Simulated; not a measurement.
BaBrCl, a known structure type with other elements, at an estimated volume

```yaml
crystal:
  lattice:
    - [4.89226, 0.00000, 0.00000]
    - [0.00000, 4.89226, 0.00000]
    - [0.00000, 0.00000, 7.96226]
  atoms:
    - { symbol: Ba, position: [0.00000, 0.50000, 0.17500] }
    - { symbol: Ba, position: [0.50000, 0.00000, 0.82500] }
    - { symbol: Cl, position: [0.00000, 0.00000, 0.00000] }
    - { symbol: Cl, position: [0.50000, 0.50000, 0.00000] }
    - { symbol: Br, position: [0.00000, 0.50000, 0.67000] }
    - { symbol: Br, position: [0.50000, 0.00000, 0.33000] }
```

Single point with PBE, no spin polarisation. Cutoff 420 eV, PAW datasets, 5×5×4 Γ-centred k mesh, fermi-dirac filling (width 0.1 eV).

Task: Give the Bader charges.

Result: Bader charges in e: Ba +1.53, Br -0.79, Cl -0.74. In the mean Ba gives up most and Br takes most.

Task: What does the stress say?

Result: The pressure is 6.8 GPa (compression positive), so with the atoms held at these fractions the cell would first expand; the forces are large, so a full relaxation may end otherwise. The principal stresses 5.4, 7.5, 7.5 GPa differ, so its shape would change too.

Task: Is it stable against the elements?

Result: -2.15 eV an atom against the elements' usual phases (free molecules for gases, crystals otherwise, with no correction for O₂ or N₂), so it is bound against them; other compounds may still compete. Relaxing would lower it.

Task: Where is the largest force?

Result: The largest is on Ba1 (and as large on other atoms): 2.98 eV/Å, components (0.00, 0.00, 2.98). It makes 120° with the line to a nearest neighbour, Cl3 at 2.82 Å.

Task: Is there a gap, and of what kind?

Result: The gap is 3.97 eV, direct at the points sampled.

Origin: a known structure type with other elements, at an estimated volume, so it need not be a known compound. Caveats: atoms or cell far from equilibrium.

The run behind this (6 atoms in its input) took 32 s of wall time on one thread (processor not recorded). The program was a development build.
